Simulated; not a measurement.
GaSe:
```
CELL_PARAMETERS angstrom
      3.71269     0.00000     0.00000
     -1.85635     3.21528     0.00000
      0.00000     0.00000    31.38151
ATOMIC_POSITIONS crystal
  Ga 0.33333 0.66667 0.21227
  Ga 0.66667 0.33333 0.71227
  Ga 0.00000 0.00000 0.53958
  Ga 0.00000 0.00000 0.03958
  Ga 0.33333 0.66667 0.28888
  Ga 0.66667 0.33333 0.78888
  Ga 0.00000 0.00000 0.96298
  Ga 0.00000 0.00000 0.46298
  Se 0.00000 0.00000 0.67528
  Se 0.00000 0.00000 0.17528
  Se 0.66667 0.33333 0.92596
  Se 0.33333 0.66667 0.42596
  Se 0.66667 0.33333 0.07662
  Se 0.33333 0.66667 0.57662
  Se 0.00000 0.00000 0.32592
  Se 0.00000 0.00000 0.82592
```

Relaxed with LDA. Special points in fractions of this cell's reciprocal vectors: Γ (0.000, 0.000, 0.000); M (0.500, 0.000, 0.000); K (0.333, 0.333, 0.000); A (0.000, 0.000, 0.500); L (0.500, 0.000, 0.500); H (0.333, 0.333, 0.500).

Question: List the band energies nearest the valence-band maximum at these points for DFT-LDA with spin–orbit coupling with PAW potentials.

Answer: In eV from the valence-band maximum; about four levels below and three above (degenerate sets whole), none deeper than 8.9 eV; points with the same levels are listed once.

```tsv
k	below	above
Γ	-0.97 -0.97 0.00 0.00	0.79 0.79 1.48 1.48
M	-2.13 -2.13 -2.08 -2.08	0.87 0.87 0.94 0.94
K	-2.29 -2.29 -2.11 -2.11	1.28 1.29 1.29 1.29
A	-0.37 -0.37 -0.37 -0.37	1.09 1.09 1.09 1.09
L	-2.12 -2.12 -2.12 -2.12	0.98 0.98 0.98 0.98
H	-2.23 -2.23 -2.18 -2.18	1.28 1.28 1.28 1.28
```

Space group P6_3mc. The first step of the workflow began from a Materials Project structure, measured or hypothetical; the Crystallography Open Database files this formula in space group No. 186, but the cells were not matched. It is not the phase usual at ambient conditions (space group No. 194). The cell was relaxed with LDA under the symmetry of its start; its stability against distortions is not shown here. A crystal of weakly bound layers computed without a dispersion correction: the cell and the soft elastic constants depend strongly on that.

Potentials: the later of the program's two PAW sets.
